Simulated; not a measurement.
The relaxed structure here is a generated cell of PbI2: the first start was made by a random draw of sites in a space group, and the end was not matched to a known phase here, so it may be hypothetical. Known forms of PbI2 include space group No. 164.

A relaxed structure of PbI2. Space group P6/mmm (No. 191). Computed with PBEsol (plane waves to 420 eV, PAW, scalar-relativistic).

```cif
data_I2Pb
_chemical_formula_sum 'I2 Pb1'
_space_group_name_H-M_alt 'P 1'
_space_group_IT_number 1
_cell_length_a 5.71686
_cell_length_b 5.71686
_cell_length_c 3.70285
_cell_angle_alpha 90.000
_cell_angle_beta 90.000
_cell_angle_gamma 120.000
loop_
_space_group_symop_operation_xyz
  'x, y, z'
loop_
_atom_site_label
_atom_site_type_symbol
_atom_site_fract_x
_atom_site_fract_y
_atom_site_fract_z
_atom_site_occupancy
I1 I 0.33333 0.66667 0.50000 1
I2 I 0.66667 0.33333 0.50000 1
Pb1 Pb 0.00000 0.00000 0.00000 1
```

For PbI2, the volume per atom is 34.93 Å³, the density is 7.30 g/cm³ and the band gap comes out as no gap (metallic). The density of states at the Fermi level comes out as about 0.78 states/eV/atom (0.05 eV Fermi–Dirac broadening, 10×10×13 k-mesh), the shortest distances comes out as I–I 3.30 Å and the k-mesh comes out as 10×10×13.

Band energies at high-symmetry points (eV from the Fermi level; labels of this space group; no spin-orbit coupling), from −5 eV up to 3.6 eV:

```tsv
point	energies
Γ	-4.34 -4.34 -2.87 -2.87 -1.51 0.17 2.74 2.74
M	-2.88 -1.96 -0.91 -0.57 -0.46 1.01 1.25 3.58
K	-4.04 -3.28 -3.28 -0.67 -0.67 0.01 1.62 1.62 3.41
A	-3.90 -3.73 -3.73 -2.79 -1.60 -1.19 -1.19 0.67 0.67
L	-4.61 -4.14 -4.13 -3.46 -1.03 -0.09 -0.05 0.14 2.31
H	-4.98 -4.21 -4.21 -2.18 -2.18 -0.62 0.49 1.46 1.46
```

No spin polarisation in the result.

The run could not lose the symmetry of its start: the end is stationary, and may be a saddle point rather than a minimum.

All atoms sit on sites fixed by symmetry, so only the cell could relax.
